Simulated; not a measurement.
## Competing defect configurations in cubic perovskite BaZrO3, charge +1

Calculated with an electronic-structure code (density functional theory, PAW, plane waves); no spin–orbit coupling unless a column names it. Supercell Ba8Zr8O24Ag, charge +1, a = 8.362 Å, b = 8.362 Å, c = 8.362 Å, α = 90.00°, β = 90.00°, γ = 90.00°, the single k point (¼, ¼, ¼) without its symmetry partners. All starts hold the same atoms, so total energies compare directly. Each was relaxed with PBEsol in a fixed cell; other functionals are single points on PBEsol atoms.

Starts (places in fractions of the cell):
- start 1: Ag started on an O site and O started in the widest void, 2.09 Å apart on the ideal sites at (0.250, 0.250, 0.500; 0.000, 0.250, 0.500)
- start 2: Ag started in the widest void at (0.250, 0.500, 0.500)
- start 3: Ag started midway between two neighbours at (0.375, 0.375, 0.500)
- start 4: Ag started at a second open point at (0.500, 0.750, 0.500)
- start 5: an added Ag started as a split pair with a Zr atom at (0.250, 0.250, 0.250)

Task: Which start is likely to end lowest, and by about how much?

Result: All starts ended in one structure, by their energies and neighbours.

| start | PBEsol energy above the lowest (eV) | r²SCAN energy above the lowest (eV) | moment (μB; PBEsol, r²SCAN) | nearest atoms at the end (Å) |
| --- | --- | --- | --- | --- |
| start 1 | 0.00 | 0.00 | 0 (no spin) | O 2.25, O 2.25, O 2.31, O 2.32 |
| start 2 | 0.00 | 0.00 | 0 (no spin) | O 2.28, O 2.28, O 2.28, O 2.28 |
| start 3 | 0.00 | 0.01 | 0 (no spin) | O 2.26, O 2.26, O 2.30, O 2.30 |
| start 4 | 0.00 | 0.00 | 0 (no spin) | O 2.28, O 2.28, O 2.28, O 2.28 |
| start 5 | 0.00 | 0.00 | 0 (no spin) | O 2.25, O 2.25, O 2.31, O 2.31 |

In start 1, start 3, start 5 an atom moved over 1.2 Å, so the end is another structure than the start's name says.

Nearest atoms count from the first placed atom, else from the first vacant site. Each end is a point of small forces, not tested as a minimum, and a lower structure may exist that no start reached. The ideal cubic host may itself distort, and open points of one kind can be equal by symmetry.

Wall-clock times with 41 atoms in the input: r2SCAN single point (5 runs), 7 to 22 s each; PBEsol relaxation (5 runs), 17 to 43 s each. They ran on one NVIDIA H100 GPU, with 2 threads of AMD EPYC 7R13. Launch command of the longest: `dft run in.yaml --threads 2 --pin off --max-ram 20900MiB --runs-dir r --events-out ev --progress --plain --backend cuda --devices 0, --max-vram 18GiB`. This isn't a like-for-like benchmark. The machines were shared with other jobs. The program was a development build.
